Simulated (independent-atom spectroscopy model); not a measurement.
Calculated thin-foil intensities (RBEB ionisation, xraylib yields and rates) for an ideal detector. Only a fixed set of main lines is modelled (Kα, Kβ; from Sc Lℓ, Lη, Lα, Lβ1-4,6,15, Lγ1-3; from Gd Mα and Mβ, which are rough), and Siegbahn partners within 80 eV are merged at their weighted mean. Lines under 0.5 % are left out. Conditions: 300 keV beam, spectrum up to 20 keV.

Question: Every element of the compound shows at least one peak. Which elements are present, and in what ratio?

```csv
energy (keV),relative intensity
0.677,100.0
4.993,2.3
5.589,0.66
5.633,57.6
6.196,3.8
6.206,25.6
6.317,5.6
6.370,0.54
6.587,9.6
7.183,4.4
7.482,2.3
```

In this model the signal per atom, relative to the largest, is 0.579 for the peak at 0.677, 1.00 for the peak at 5.633.

Answer: SmF₃. Assignments: 0.677 F Kα1,2, 4.993 Sm Lℓ, 5.589 Sm Lη, 5.633 Sm Lα1,2, 6.196 Sm Lβ4, 6.206 Sm Lβ1, 6.317 Sm Lβ3, 6.370 Sm Lβ6, 6.587 Sm Lβ2,15, 7.183 Sm Lγ1, 7.482 Sm Lγ2,3. Intensity over signal per atom gives F 100.0/0.579 ≈ 170, Sm 57.6/1.00 ≈ 58, in the ratio 3 : 1.
